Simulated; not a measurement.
Relaxed KYO₂ (space group R-3m):

```xyz
4
Lattice="1.7183 0.9921 6.1478 -1.7183 0.9921 6.1478 0.0000 -1.9841 6.1478" Properties=species:S:1:pos:R:3 pbc="T T T"
K      0.0000     0.0000     0.0000
Y      0.0000     0.0000     9.2217
O      0.0000     0.0000     4.2212
O      0.0000     0.0000    14.2221
```

Method: PBEsol (plane waves to 420 eV, PAW, scalar-relativistic). k mesh 9×9×9 (Γ-centred), Fermi-Dirac smearing 0.05 eV. KYO2 is run without spin polarisation. KYO2 was relaxed with its symmetry unable to fall. This structure of KYO2 comes from the Materials Project and wasn't matched to a measured cell, so whether it has been observed is unchecked.

One atom of the cell was then moved (with its periodic images), all else fixed, and the forces (eV/Å) came out as:

```
atom     Fx     Fy      Fz
----  -----  -----  ------
K1    0.000  0.000   0.326
Y2    0.000  0.000   1.581
O3    0.000  0.000  -3.405
O4    0.000  0.000   1.497
```

Which atom was moved, and by which vector (Å)?

O3, by (0.00, 0.00, 0.41), 0.41 Å in all.

(For displaced atoms, the force is minus the slope of the energy, and its curvature is a force constant, which sets phonon frequencies.)
